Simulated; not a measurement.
HgPd (L1₀ or tetragonal B2, P4/mmm) at seven volumes, PBE in a plane-wave PAW code, shape and atoms relaxed at each. One row is withheld.

```tsv
V (Å³/atom)	P (GPa)
16.371	?
16.910	8.62
17.450	3.87
17.990	0.00
18.530	-3.14
19.069	-5.67
19.609	-7.69
```

Problem. Fit the shown pressures and predict the withheld one.

Solution. P = (3/2)B₀(x^(7/2) − x^(5/2))[1 + (3/4)(B′ − 4)(x − 1)] with x = (V₀/V)^(2/3). Least squares on the six rows gives V₀ = 17.990 Å³/atom, B₀ = 116 GPa, B′ = 6.00. At V = 16.371, x = 1.0649 and P = 14.50 GPa. The run itself gave 14.43 GPa.

The workflow started from an entry of the Crystallography Open Database (COD). Whether it is the stable phase at ambient conditions was not checked. The PBE relaxation kept the symmetry of its start; whether a distortion lowers the energy is not shown. The run is not spin-polarised. Spin–orbit coupling is left out wherever it is not named.

Potentials: the later of the program's two PAW sets.
